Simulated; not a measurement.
A starting guess for SiNi:

```
CELL_PARAMETERS angstrom
      5.17520     0.00000     0.00000
      0.00000     3.33210     0.00000
      0.00000     0.00000     5.60940
ATOMIC_POSITIONS crystal
  Ni 0.00785 0.25000 0.18731
  Ni 0.49215 0.75000 0.68731
  Ni 0.50785 0.25000 0.31269
  Ni 0.99215 0.75000 0.81269
  Si 0.32152 0.75000 0.08166
  Si 0.17848 0.25000 0.58166
  Si 0.82152 0.75000 0.41834
  Si 0.67848 0.25000 0.91834
```

Spin-polarised; directions of the starting spins, atom by atom: ↑ ↑ ↑ ↑ 0 0 0 0.

Question: What pressure and largest force component does the unnamed program at the PBEsol level (PAW) find here?

Answer: -4.3 GPa and 0.09 eV/Å.

Question: Cell and atoms are relaxed under the start's symmetry. What changes?

Answer: The volume shrinks by 2.3 % and the energy changes by -7 meV/atom; space group Pnma. Structure at the end of this first relaxation, on a coarse k-mesh:
```
CELL_PARAMETERS angstrom
      5.07438     0.00000     0.00000
      0.00000     3.36476     0.00000
      0.00000     0.00000     5.53258
ATOMIC_POSITIONS crystal
  Ni 0.00915 0.25000 0.18795
  Ni 0.49085 0.75000 0.68795
  Ni 0.50915 0.25000 0.31205
  Ni 0.99085 0.75000 0.81205
  Si 0.32074 0.75000 0.08724
  Si 0.17926 0.25000 0.58724
  Si 0.82074 0.75000 0.41276
  Si 0.67926 0.25000 0.91276
```

The PBEsol relaxation kept the symmetry of its start. The workflow began spin-polarised and lost its moments.

Potentials: the later of the program's two PAW sets.
